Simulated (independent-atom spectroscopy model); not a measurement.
**Ion backscattering of Na₄SnGe₂S₆**

Material: Na₄SnGe₂S₆, density 2.953 g/cm³ (from a DFT-relaxed cell). Calculated for a thin film: kinematic factor at the mean atomic weight, Rutherford cross section in the laboratory frame with L'Ecuyer screening, area = atoms × cross section. Energy loss, isotope splitting and nuclear resonances are left out, resolution is ideal, and atoms about as light as the ion give no peak.

Input settings:

```yaml
task: "rbs"
elements: ["Na", "Sn", "Ge", "S"]
counts: [4, 1, 2, 6]
density: 2.953   # g/cm^3
ion: "He"
ion_energy: 2.0   # MeV
scattering_angle: 170   # deg
```

Conditions: 2 MeV ⁴He ions, scattering angle 170°.

```
energy (keV)  assignment  relative intensity  kinematic factor  cross section (b/sr)
         995          Na                18.4            0.4974                 0.150
        1215           S                60.1            0.6076                 0.326
        1607          Ge                81.9            0.8033                  1.33
        1749          Sn               100.0            0.8747                  3.25
```
